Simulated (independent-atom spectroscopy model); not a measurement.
Calculated: angle-resolved photoelectron peak ratio of a uniform film on a substrate, with effective attenuation lengths from TPP-2M inelastic mean free paths (nominal band gaps) corrected for elastic scattering by the single-scattering albedo, Dirac-Hartree-Slater cross sections, magic-angle geometry in the dipole approximation. Angles are from the surface normal. Film La₂O₃ (6.21 g/cm³) on Al₂O₃ (3.95 g/cm³), photon energy 9251.7 eV, peaks La 2p3/2 (film) and Al 1s (substrate).

Attenuation lengths: 4.91 nm for the film peak in the film, 9.22 nm for the substrate peak in the film and 12.7 nm in the substrate.

Problem. The model is R = R∞·[1 − exp(−d/(L_f cos θ))]/exp(−d/(L_s cos θ)), with L_f and L_s the lengths of the film and substrate peaks in the film, and R∞ = 2.932 the ratio of the two bulk signals. How thick is the film?

| emission angle (°) | film/substrate ratio |
| --- | --- |
| 0 | 8.64 |
| 10 | 8.83 |
| 20 | 9.47 |
| 30 | 10.7 |
| 40 | 13.2 |
| 45 | 15.2 |
| 50 | 18.2 |
| 55 | 23.0 |

Solution. d = 11 nm. At normal emission 1 − exp(−d/L_f) = 0.894 and exp(−d/L_s) = 0.303, which gives R ≈ 8.64.
